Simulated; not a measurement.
In DFT-HSE06 with PAW potentials, ZrO2 in the tetragonal phase (P4_2/nmc; Zr on 2a, O on 4d) relaxes to a = 3.588 Å, c = 5.201 Å.

The Kohn–Sham gap is 5.74 eV (indirect). The valence maximum lies on the M–Γ line, 55 % of the way from M and the conduction minimum at Γ. Gap from HSE06 with spin–orbit coupling: 5.74 eV (at the special points and the edges found without it).

The bulk modulus is 178 GPa. Bader charges are Zr +2.75, O -1.37 e.

This is a known high-temperature phase of the composition, computed here at zero pressure and temperature. Symmetry was held in the HSE06 relaxation; its stability against distortions is not shown here. No spin polarisation was allowed. The hybrid was solved on a coarse mesh, the path and, where they were found, the r²SCAN edge points; its band edges are the extreme levels among these. Spin–orbit coupling is left out wherever it is not named.

Potentials: the earlier of the program's two PAW sets. The files were generated under PBE; for other functionals the program regenerates the frozen cores, and for LDA and PBEsol the local potential too.
